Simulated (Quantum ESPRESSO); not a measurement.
KNaCl₂: field gradients at the nuclei

```yaml
crystal:
  lattice:
    - [2.08632, 1.20454, 6.94949]
    - [-2.08632, 1.20454, 6.94949]
    - [0.00000, -2.40907, 6.94949]
  atoms:
    - { symbol: K, position: [0.50000, 0.50000, 0.50000] }
    - { symbol: Na, position: [0.00000, 0.00000, 0.00000] }
    - { symbol: Cl, position: [0.74047, 0.74047, 0.74047] }
    - { symbol: Cl, position: [0.25953, 0.25953, 0.25953] }
```
The cell comes from the Materials Project (a computed structure). It is KNaCl2 in R-3m; whether this form has been observed was not checked. Stability against distortions was not tested.

Computed: field gradients by PBE PAW (JTH datasets; density from pw.x of a modified build of Quantum ESPRESSO, gradients reconstructed from it by a script), 30 Ha, k-mesh 6×6×6 through Γ.

```
site             site symmetry  Vzz (10²¹ V/m²)   η_Q        ∣C_Q∣ (MHz)
---------------  -------------  ---------------  ----  -----------------
K (atom 1)                 -3m            -1.10  0.00         1.55 (³⁹K)
Na (atom 2)                -3m             0.26  0.00        0.66 (²³Na)
Cl (atoms 3, 4)             3m        under 0.2     –  under 0.38 (³⁵Cl)
```

Quadrupole moments taken as inputs (sizes, barn, from the tables of PySCF and pymatgen): ³⁹K 0.0585, ²³Na 0.104, ³⁵Cl 0.0817.

Principal values are ordered |Vxx| ≤ |Vyy| ≤ |Vzz|, η = (Vxx − Vyy)/Vzz, and C_Q = eQVzz/h is given by its size. Cores are frozen. Against all-electron runs on small test molecules, this scheme's |Vzz| missed by +10 % on K. Na had no test against all-electron runs.
